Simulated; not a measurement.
Ge:
```
CELL_PARAMETERS angstrom
      2.71829     0.00000     0.00000
     -1.35914     2.35411     0.00000
      0.00000     0.00000    26.00000
ATOMIC_POSITIONS crystal
  Ge 0.00000 0.00000 0.50000
```
The layer is periodic in x and y and isolated along z.

Relaxed with r²SCAN+D4. Special points in fractions of this cell's reciprocal vectors: Γ (0.000, 0.000, 0.000); M (0.500, 0.000, 0.000); K (0.333, 0.333, 0.000).

**Question.** List the band energies nearest the Fermi level at these points for r²SCAN+D4 with spin–orbit coupling in a plane-wave PAW code.

**Answer.** In eV from the Fermi level; about four levels below and three above (degenerate sets whole), none deeper than 8.9 eV; … stands for higher levels left out; points with the same levels are listed once.

```csv
k,below,above
Γ,-3.24 -3.24,3.52 3.52 4.61 4.61
M,-5.99 -5.99 -4.94 -4.94,2.33 2.33 …
K,-2.42 -2.42 -2.28 -2.28,3.63 3.63 …
```

Space group P6/mmm (flat triangular-type). The layer was typed in or built on a layer type; whether it exists free-standing was not checked. It is flat by the symmetry kept. The cell was relaxed with r²SCAN+D4 under the symmetry of its start; whether a distortion lowers the energy is not shown.

Potentials: the later of the program's two PAW sets.
